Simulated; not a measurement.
GeSe in space group Pnma (No. 62; Ge on 4c, Se on 4c), plane-wave PAW r²SCAN+D4. The conduction-band minimum lies at Γ, with 1 equivalent valley. Second derivatives d²E/dk² of the lowest band at one valley (eV·Å²), along Cartesian directions:

```json
[
 {"direction": "[100]", "d²E/dk²": "78.48"},
 {"direction": "[010]", "d²E/dk²": "5.785"},
 {"direction": "[001]", "d²E/dk²": "2.972"},
 {"direction": "[110]", "d²E/dk²": "42.21"},
 {"direction": "[101]", "d²E/dk²": "40.79"},
 {"direction": "[011]", "d²E/dk²": "4.377"}
]
```

Question: Find the principal effective masses, the density-of-states mass and the conductivity mass.

Answer: Off-diagonal terms follow from H_xy = H[110] − (H_xx + H_yy)/2, and m*/mₑ = 7.620 eV·Å² over each eigenvalue: 0.097, 1.3, 2.6. One valley's DOS mass (m₁m₂m₃)^(1/3) = 0.69, conductivity mass 3/(Σ 1/mᵢ) = 0.26 mₑ.

Question: What effective density of states Nc follows at 300 K for parabolic valleys?

Answer: Nc = 2.509e19 × 1 × (0.69)^(3/2) ≈ 1.4e19 cm⁻³.

Symmetry was held in the r²SCAN+D4 relaxation; of distortions, only those at the zone centre were tested. Spin–orbit coupling is left out wherever it is not named.

Potentials: the later of the program's two PAW sets.

Edges and masses are those of Kohn–Sham bands, whose gap is no quasiparticle gap.
